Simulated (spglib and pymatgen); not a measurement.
Space group P-3m1 (No. 164); a = b = 3.1832 Å, c = 23.6688 Å, α = β = 90.00°, γ = 120.00°

| atom | site | symmetry | x | y | z |
|---|---|---|---|---|---|
| W | 2d | 3m. | 0.6667 | 0.3333 | 0.3627 |
| S | 2d | 3m. | 0.3333 | 0.6667 | 0.2968 |
| S | 2d | 3m. | 0.3333 | 0.6667 | 0.4286 |

Decompose the zone-centre vibrations into irreducible representations and say which are IR or Raman active.

Point group -3m, 6 atoms in the primitive cell, 18 modes. Γ = 3A1g + 3Eg + 3A2u + 3Eu. Acoustic: A2u + Eu. IR active: 2A2u + 2Eu. Raman active: 3A1g + 3Eg. Silent: none. (Labels as in phonopy's character tables, standard setting.)

Which tensor components does the point group allow?


- Point group = -3m
- Centre of inversion = yes
- Chiral (Sohncke) group = no
- Spontaneous polarisation = forbidden
- Dielectric tensor = 2 independent; non-zero ε11, ε22, ε33
- Piezoelectric tensor = all zero
- Elastic tensor = 6 independent; non-zero C11, C12, C13, C14, C22, C23, C24, C33, C44, C55, C56, C66

(Cartesian frame: a along x, b in the xy plane; Voigt indices.)

The structure is the DFT-relaxed one (GGA, GGA+U or r2SCAN) of Materials Project entry mp-1023925. (spglib and pymatgen; tolerance 0.01 Å.)
